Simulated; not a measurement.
# Rb3AlAu and its competing phases

The calculation used DFT PBE, scalar-relativistic, plane waves, PAW. All cells share a 420 eV cutoff and Γ-centred k meshes spaced at most about 0.3 Å⁻¹ (about 0.25 or finer for metals, 2π included). No spin polarisation.

Formation energies are uncorrected and refer to the elements' standard structures at the same level.

All energies are static (0 K, no zero-point motion). Spin–orbit coupling, which can matter for Au, is left out.

The competitors are the elements and 9 reference phases of this chemical system (from databases or known types, among them Al2Au, Al3Au8, AlAu, AlAu2, AlAu4, Rb2Au3, Rb3Au7, RbAu), relaxed at the same level; other known phases may be missing.

The candidate was reached from: LaCoO3 type (Pm-3m).

```xyz
5
Lattice="6.8060 0.0000 0.0000 0.0000 6.8060 0.0000 0.0000 0.0000 6.8060" Properties=species:S:1:pos:R:3 pbc="T T T"
Rb    3.4030    3.4030    0.0000
Rb    0.0000    3.4030    3.4030
Rb    3.4030    0.0000    3.4030
Al    3.4030    3.4030    3.4030
Au    0.0000    0.0000    0.0000
```

Question: Into what would it decompose?

Answer: Its formation energy is 0.413 eV/atom. The lowest competing mixture at this composition is this:

| phase | space group | source | share of atoms | ΔE_f (eV/atom) |
| --- | --- | --- | --- | --- |
| Rb | - | element | 0.5000 | -0.0019 |
| Al2Au | Fm-3m (No. 225) | Materials Project | 0.3000 | -0.434 |
| RbAu | Pm-3m (No. 221) | COD | 0.2000 | -0.272 |

The lowest database cell of Rb (-0.0019) lies slightly below the reference, hence the non-zero entry.

The mixture lies at -0.186 eV/atom, and the candidate lies 0.60 eV/atom above it. The candidate matches no cell in the subsets of the Crystallography Open Database and the Materials Project at hand. The margin is far too high for a likely synthesis. It has the antiperovskite type.
